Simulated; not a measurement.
AlBN2:
```
AlBN2
1.0
   -2.04375     2.04375     3.80859
    2.04375    -2.04375     3.80859
    2.04375     2.04375    -3.80859
Al B N
2 2 4
Direct
  0.75000   0.25000   0.50000
  0.00000   0.00000   0.00000
  0.25000   0.75000   0.50000
  0.50000   0.50000   0.00000
  0.18185   0.12500   0.55685
  0.87500   0.43185   0.05685
  0.56815   0.62500   0.44315
  0.37500   0.81815   0.94315
```

x, y and z are the axes in which the lattice vectors are written.

Problem. Give the high-frequency dielectric tensor and the Born effective charge tensors of the independent atoms from DFPT, PBEsol (plane waves, PAW).

Solution. 
ε∞:
```
4.84  0.00  0.00
0.00  4.84  0.00
0.00  0.00  4.93
```
Z* of atom 1 (Al), rows: field, columns: displacement, in e:
```
 2.66   0.02   0.00
-0.02   2.66   0.00
 0.00   0.00   2.70
```
Z* of atom 3 (B), rows: field, columns: displacement, in e:
```
 2.04   0.06   0.00
-0.06   2.04   0.00
 0.00   0.00   2.21
```
Z* of atom 5 (N), rows: field, columns: displacement, in e:
```
-2.47   0.00  -0.38
 0.00  -2.23   0.00
-0.36   0.00  -2.45
```

Space group I-42d (chalcopyrite). The start of the workflow was typed in or built on a structure type; neither database checked (COD, Materials Project) lists it. Whether it is the stable phase at ambient conditions was not checked. The PBEsol relaxation kept the symmetry of its start; its stability against distortions is not shown here.

Potentials: the earlier of the program's two PAW sets. The files were generated under PBE; for other functionals the program regenerates the frozen cores, and for LDA and PBEsol the local potential too.
